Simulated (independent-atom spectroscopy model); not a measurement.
Electron backscattering and penetration of Rb₂Co₃S₄

Material: Rb₂Co₃S₄, density 4.213 g/cm³ (from a DFT-relaxed cell). Monte Carlo simulation with 6000 electron tracks, free-atom Dirac elastic cross sections and the Joy-Luo stopping power; no straggling, secondaries or channelling.

Beam tilt 0° from the normal.

```
beam (keV)  backscatter coefficient  mean exit energy / beam energy  depth holding 99 % of tracks (nm)  median deposition depth (nm)  radius holding 90 % of exits (nm)
         2                     0.29                            0.69                                 57                            18                                 27
        20                     0.28                            0.68                               2200                           680                               1300
        30                     0.29                            0.68                               4200                          1400                               2500
```

Run: 1.4 s of CPU time on 1 thread of Intel(R) Xeon(R) Processor @ 2.60GHz (shared host), peak memory 0.87 GiB.
